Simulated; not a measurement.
A starting guess for TiC:

```yaml
crystal:
  lattice:
    - [-1.35791, 1.35791, 4.59720]
    - [1.35791, -1.35791, 4.59720]
    - [1.35791, 1.35791, -4.59720]
  atoms:
    - { symbol: Ti, position: [0.50000, 0.50000, 0.00000] }
    - { symbol: Ti, position: [0.25000, 0.75000, 0.50000] }
    - { symbol: C, position: [0.91600, 0.91600, 0.00000] }
    - { symbol: C, position: [0.66600, 0.16600, 0.50000] }
```

### Question
What pressure and largest force component does PBE (plane waves, PAW) find here?

### Answer
78.2 GPa and 0.36 eV/Å.

### Question
Cell and atoms are relaxed under the start's symmetry. What changes?

### Answer
The volume grows by 26.0 % and the energy changes by -520 meV/atom; space group I4_1md. Structure at the end of this first relaxation, on a 12×12×12 k-mesh:
```yaml
crystal:
  lattice:
    - [-1.41138, 1.41138, 5.36018]
    - [1.41138, -1.41138, 5.36018]
    - [1.41138, 1.41138, -5.36018]
  atoms:
    - { symbol: Ti, position: [0.50648, 0.50648, 0.00000] }
    - { symbol: Ti, position: [0.25648, 0.75648, 0.50000] }
    - { symbol: C, position: [0.90952, 0.90952, 0.00000] }
    - { symbol: C, position: [0.65952, 0.15952, 0.50000] }
```

The cell is a constructed one: a structure type filled with these elements; neither database checked (COD, Materials Project) lists it. It is not the phase usual at ambient conditions (space group No. 225). The cell was relaxed with PBE under the symmetry of its start; its stability against distortions is not shown here. The run is not spin-polarised.

Potentials: the later of the program's two PAW sets.
